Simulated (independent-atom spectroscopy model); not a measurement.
Calculated for a thin film: kinematic factor at the mean atomic weight, Rutherford cross section in the laboratory frame with L'Ecuyer screening, area = atoms × cross section. Energy loss, isotope splitting and nuclear resonances are left out, resolution is ideal, and atoms about as light as the ion give no peak. Conditions: 3 MeV ⁷Li ions, scattering angle 170°.

Question: Which composition gives this spectrum?

```
energy (keV)  relative intensity
        2042                12.6
        2661               100.0
```

In this model the signal per atom, relative to the largest, is 0.126 for the peak at 2042, 1.00 for the peak at 2661.

A. ThGe
B. Th₃Ge₂
C. ThGe₂
D. Th₂Ge

Answer: A. Assignments: 2042 Ge, 2661 Th. Intensity over signal per atom gives Ge 12.6/0.126 ≈ 100, Th 100.0/1.00 ≈ 100, in the ratio 1 : 1.
